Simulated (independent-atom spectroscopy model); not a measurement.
# X-ray reflectivity of InSb / In₂O₃ / CuO / Al₂O₃

Calculated: specular X-ray reflectivity by Parratt recursion with Névot-Croce roughness and Henke factors; no beam divergence or background; θ is the grazing angle of incidence, not 2θ. Photon energy 10000 eV; layers from the top.

```
layer  density (g/cm³)  thickness (nm)  roughness of its top (nm)
 InSb             4.95            2.86                       0.33
In₂O₃             7.07            54.3                       0.15
  CuO             5.75            40.2                       0.65
Al₂O₃             3.95       substrate                       0.51
```

(θ (°), log₁₀ R): (0.060, -0.01), (0.070, -0.02), (0.080, -0.02), (0.090, -0.02), (0.100, -0.02), (0.110, -0.03), (0.120, -0.03), (0.130, -0.03), (0.140, -0.03), (0.150, -0.04), (0.160, -0.04), (0.170, -0.04), (0.180, -0.05), (0.190, -0.05), (0.200, -0.06), (0.210, -0.06), (0.220, -0.07), (0.230, -0.08), (0.240, -0.09), (0.250, -0.10), (0.260, -0.12), (0.270, -0.14), (0.280, -0.19), (0.290, -0.31), (0.300, -0.53), (0.310, -0.72), (0.320, -0.94), (0.330, -0.97), (0.340, -1.21), (0.350, -1.34), (0.360, -1.36), (0.370, -1.41), (0.380, -1.73), (0.390, -1.75), (0.400, -1.70), (0.410, -1.84), (0.420, -1.96), (0.430, -2.23), (0.440, -2.15), (0.450, -2.01)

The reflectivity stays below one half from 0.29° on. Away from its ends the grid shows 2 minima deeper than 0.02 in log₁₀ R, and log₁₀ R is -2.0 at 0.45°. Above the critical angle this step would barely resolve the fastest fringes.
